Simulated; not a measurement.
In DFT-PBEsol with PAW potentials, Ge2Pt in the orthorhombic phase (Pnnm; Ge on 4g, Pt on 2a) relaxes to a = 5.779 Å, b = 6.202 Å, c = 2.920 Å. Against the elements it lies at -0.38 eV/atom, with no fitted shifts.

Electronic character: metallic (no gap). Gap from PBEsol with spin–orbit coupling: none (metallic).

The highest mode at Γ lies at 253 cm⁻¹.

The first step of the workflow began from a Materials Project structure, measured or hypothetical; the Crystallography Open Database files this formula in space group No. 58, but the cells were not matched. Whether it is the stable phase at ambient conditions was not checked. The PBEsol relaxation kept the symmetry of its start; of distortions, only those at the zone centre were tested. The run is not spin-polarised. As this level gives no gap, phonon frequencies hold no LO–TO term and depend on the k-mesh and smearing (Fermi–Dirac, 0.1 eV here). The references are the lowest solids computed at this level, not always the standard phases. Scalar-relativistic: spin–orbit coupling is off unless named, which matters more the heavier the elements.

Potentials: the later of the program's two PAW sets.
